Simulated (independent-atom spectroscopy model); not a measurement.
X-ray reflectivity of TiN / WO₃ / HfO₂ / SrTiO₃

Calculated: specular X-ray reflectivity by Parratt recursion with Névot-Croce roughness and Henke factors; no beam divergence or background; θ is the grazing angle of incidence, not 2θ. Photon energy 8047.8 eV; layers from the top.

```csv
layer,density (g/cm³),thickness (nm),roughness of its top (nm)
TiN,4.8,8.2,0.53
WO₃,6.3,7.39,0.58
HfO₂,8.34,10.5,0.29
SrTiO₃,5.12,substrate,0.12
```

```csv
θ (°),log₁₀ R
0.09,-0.02
0.13,-0.03
0.17,-0.04
0.21,-0.05
0.25,-0.07
0.29,-0.12
0.33,-0.29
0.37,-2.23
0.41,-0.93
0.45,-1.30
0.49,-2.61
0.53,-1.99
0.57,-2.14
0.61,-2.38
0.65,-2.08
0.69,-2.12
0.73,-2.64
0.77,-4.22
0.81,-2.91
0.85,-2.82
0.89,-3.19
0.93,-3.35
0.97,-3.12
1.01,-3.30
1.05,-4.30
1.09,-3.71
1.13,-3.22
1.17,-3.24
1.21,-3.67
1.25,-4.52
1.29,-4.13
1.33,-4.12
1.37,-4.89
1.41,-4.34
1.45,-3.85
1.49,-3.86
1.53,-4.35
1.57,-6.46
1.61,-4.46
1.65,-4.26
```

The reflectivity stays below one half from 0.37° on. Away from its ends the grid shows 9 minima deeper than 0.02 in log₁₀ R, and log₁₀ R is -4.3 at 1.65°.
